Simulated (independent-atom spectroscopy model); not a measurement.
X-ray reflectivity of IrO₂ / Si

Calculated: specular X-ray reflectivity by Parratt recursion with Névot-Croce roughness and Henke factors; no beam divergence or background; θ is the grazing angle of incidence, not 2θ. Photon energy 10000 eV; layers from the top.

```csv
layer,density (g/cm³),thickness (nm),roughness of its top (nm)
IrO₂,10.21,9.8,0.25
Si,2.33,substrate,0.91
```

```
θ (°)  log₁₀ R
  0.1    -0.02
 0.15    -0.03
  0.2    -0.05
 0.25    -0.10
  0.3    -0.19
 0.35    -0.40
  0.4    -0.84
 0.45    -1.63
  0.5    -2.32
 0.55    -1.93
  0.6    -1.85
 0.65    -1.99
  0.7    -2.31
 0.75    -2.76
  0.8    -3.08
 0.85    -2.96
  0.9    -2.85
 0.95    -2.88
    1    -3.02
 1.05    -3.25
  1.1    -3.48
 1.15    -3.59
  1.2    -3.58
 1.25    -3.58
  1.3    -3.63
 1.35    -3.73
  1.4    -3.86
 1.45    -3.98
  1.5    -4.05
 1.55    -4.10
  1.6    -4.14
 1.65    -4.19
  1.7    -4.27
 1.75    -4.35
  1.8    -4.43
 1.85    -4.49
  1.9    -4.55
 1.95    -4.60
    2    -4.66
 2.05    -4.72
  2.1    -4.79
 2.15    -4.85
  2.2    -4.91
 2.25    -4.96
  2.3    -5.02
 2.35    -5.08
  2.4    -5.14
 2.45    -5.19
  2.5    -5.25
 2.55    -5.31
  2.6    -5.36
 2.65    -5.42
  2.7    -5.47
 2.75    -5.53
  2.8    -5.58
 2.85    -5.64
  2.9    -5.69
 2.95    -5.75
    3    -5.80
 3.05    -5.86
```

The reflectivity stays below one half from 0.35° on. Away from its ends the grid shows 2 minima deeper than 0.02 in log₁₀ R, and log₁₀ R is -5.9 at 3.05°.
